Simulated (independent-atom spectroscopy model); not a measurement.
**X-ray reflectivity of Bi₂Se₃ / Al / Si**

Model calculation of the specular X-ray reflectivity by Parratt recursion with Névot-Croce roughness and Henke factors; no beam divergence or background; θ is the grazing angle of incidence, not 2θ. Photon energy 17479.3 eV; layers from the top.

| layer | density (g/cm³) | thickness (nm) | roughness of its top (nm) |
| --- | --- | --- | --- |
| Bi₂Se₃ | 6.11 | 27.9 | 0.19 |
| Al | 2.31 | 2.3 | 0.54 |
| Si | 2.33 | substrate | 0.43 |

```csv
θ (°),log₁₀ R
0.06,-0.04
0.07,-0.05
0.08,-0.06
0.09,-0.07
0.1,-0.09
0.11,-0.10
0.12,-0.13
0.13,-0.17
0.14,-0.25
0.15,-0.43
0.16,-0.84
0.17,-1.03
0.18,-0.98
0.19,-1.15
0.2,-1.55
0.21,-1.85
0.22,-1.66
0.23,-1.55
0.24,-1.64
0.25,-1.92
0.26,-2.34
0.27,-2.40
0.28,-2.13
0.29,-2.02
0.3,-2.08
0.31,-2.31
0.32,-2.70
0.33,-2.91
0.34,-2.64
0.35,-2.45
0.36,-2.42
0.37,-2.54
0.38,-2.83
0.39,-3.21
0.4,-3.19
0.41,-2.91
0.42,-2.76
0.43,-2.77
0.44,-2.92
0.45,-3.22
0.46,-3.54
0.47,-3.43
0.48,-3.17
0.49,-3.05
0.5,-3.07
0.51,-3.23
0.52,-3.52
0.53,-3.79
0.54,-3.66
0.55,-3.43
```

The reflectivity stays below one half from 0.15° on. Away from its ends the grid shows 7 minima deeper than 0.02 in log₁₀ R, and log₁₀ R is -3.4 at 0.55°.
